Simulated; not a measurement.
Method: DFT PBE, scalar-relativistic, plane waves, PAW. All cells share a 420 eV cutoff and Γ-centred k meshes spaced at most 0.3 Å⁻¹ (0.19 for metals, 2π included).

All energies are static (0 K, no zero-point motion). Only the structures computed here compete, so a lower one can exist. For metals, differences of a few meV/atom aren't resolved. Weakly bound directions are ill-defined at this level, which has no dispersion term (AsS2 R-3m, AsS2 I4/mmm). No run is spin-polarised.

5 distinct structures were compared, and 2 of them are shown here.

Question: Which of these relaxed structures of AsS2 is the lowest in energy?
A.

```xyz
3
Lattice="-1.6953 1.6953 4.9405 1.6953 -1.6953 4.9405 1.6953 1.6953 -4.9405" Properties=species:S:1:pos:R:3 pbc="T T T"
As    0.0000    0.0000    0.0000
S     0.0000    0.0000    3.6378
S     0.0000    0.0000    6.2432
```

B.

```xyz
3
Lattice="1.7376 1.0032 6.4554 -1.7376 1.0032 6.4554 0.0000 -2.0065 6.4554" Properties=species:S:1:pos:R:3 pbc="T T T"
As    0.0000    0.0000    0.0000
S     0.0000    0.0000   14.3729
S     0.0000    0.0000    4.9934
```

Answer: B. The R-3m (No. 166) one; the other lies 535 meV/atom higher.

Time and hardware: 7 of the runs behind this (PBE cell relaxation; inputs of 2 to 32 atoms) took 3.1 s to 1.8 min of wall time each (median 63 s), on 1 to 2 threads of Intel Xeon 6975P-C (Granite Rapids), where recorded. Some hosts were shared, so the times are rough. The program was a development build.
